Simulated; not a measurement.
Input:

MoN (rock salt, Fm-3m), a = b = c = 4.3349 Å, α = β = γ = 90.00°; the cell used has 2 atoms.

This is the PBE-relaxed structure.

Problem. All from plane-wave PAW PBE, unless another level is named. Estimate the electronic character.

Solution. metallic (no gap).

Problem. Give the formation energy from the elements (no fitted shifts).

Solution. 0.000 eV/atom.

Problem. And the density of states at the Fermi level?

Solution. 0.90 states/eV per atom (mean over ±0.08 eV).

The start of the workflow was typed in or built on a structure type; the Crystallography Open Database copy checked does not list it. COD files the formula under space group No. 186, so this cell is another polymorph or a model. Its standing as an ambient phase is unchecked. The PBE relaxation kept the symmetry of its start; its stability against distortions is not shown here. The workflow began spin-polarised and lost its moments. The references are the lowest solids computed at this level, not always the standard phases (solids in place of the gases). Scalar-relativistic: spin–orbit coupling is off unless named, which matters more the heavier the elements.

Potentials: the earlier of the program's two PAW sets.
